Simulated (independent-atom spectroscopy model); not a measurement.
**X-ray reflectivity of W / WS₂ / SrTiO₃**

Calculated: specular X-ray reflectivity by Parratt recursion with Névot-Croce roughness and Henke factors; no beam divergence or background; θ is the grazing angle of incidence, not 2θ. Photon energy 6930.3 eV; layers from the top.

| layer | density (g/cm³) | thickness (nm) | roughness of its top (nm) |
| --- | --- | --- | --- |
| W | 18.62 | 22.1 | 0.88 |
| WS₂ | 7.41 | 4.08 | 0.95 |
| SrTiO₃ | 5.12 | substrate | 0.65 |

(θ (°), log₁₀ R): (0.090, -0.01), (0.130, -0.02), (0.170, -0.03), (0.210, -0.04), (0.250, -0.04), (0.290, -0.05), (0.330, -0.06), (0.370, -0.07), (0.410, -0.09), (0.450, -0.10), (0.490, -0.12), (0.530, -0.15), (0.570, -0.20), (0.610, -0.30), (0.650, -0.56), (0.690, -0.85), (0.730, -0.99), (0.770, -1.40), (0.810, -1.54), (0.850, -1.49), (0.890, -1.69), (0.930, -2.13), (0.970, -2.22), (1.010, -2.04), (1.050, -2.12), (1.090, -2.49), (1.130, -2.96), (1.170, -2.71), (1.210, -2.55), (1.250, -2.70), (1.290, -3.18), (1.330, -3.61), (1.370, -3.22), (1.410, -3.09), (1.450, -3.27), (1.490, -3.76), (1.530, -4.15), (1.570, -3.80), (1.610, -3.69), (1.650, -3.86)

The reflectivity stays below one half from 0.65° on. Away from its ends the grid shows 5 minima deeper than 0.02 in log₁₀ R, and log₁₀ R is -3.9 at 1.65°.
